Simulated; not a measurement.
NaI (rock salt, Fm-3m) at seven volumes, DFT-PBE with PAW potentials, scaled uniformly. One row is withheld.

| V (Å³/atom) | P (GPa) | gap on the k-mesh (eV) |
|---|---|---|
| 31.644 | 1.79 | 3.84 |
| 32.687 | 1.09 | 3.74 |
| 33.731 | ? | ? |
| 34.774 | 0.01 | 3.58 |
| 35.817 | -0.41 | 3.50 |
| 36.860 | -0.76 | 3.44 |
| 37.903 | -1.06 | 3.37 |

Fit the shown pressures and predict the withheld one.

P = (3/2)B₀(x^(7/2) − x^(5/2))[1 + (3/4)(B′ − 4)(x − 1)] with x = (V₀/V)^(2/3). Least squares on the six rows gives V₀ = 34.794 Å³/atom, B₀ = 15.1 GPa, B′ = 4.66. At V = 33.731, x = 1.0209 and P = 0.50 GPa. The run itself gave 0.50 GPa.

Do the same for the gap.

A parabola in y = ln(V/V₀) gives E_g = 3.58 + (-2.6)y + (2)y² eV; at y = -0.0310 that is 3.66 eV. The run gave 3.66 eV.

The PBE relaxation kept the symmetry of its start; phonons on a q-mesh show no instability. Scalar-relativistic: spin–orbit coupling is off unless named, which matters more the heavier the elements.

Potentials: the later of the program's two PAW sets.
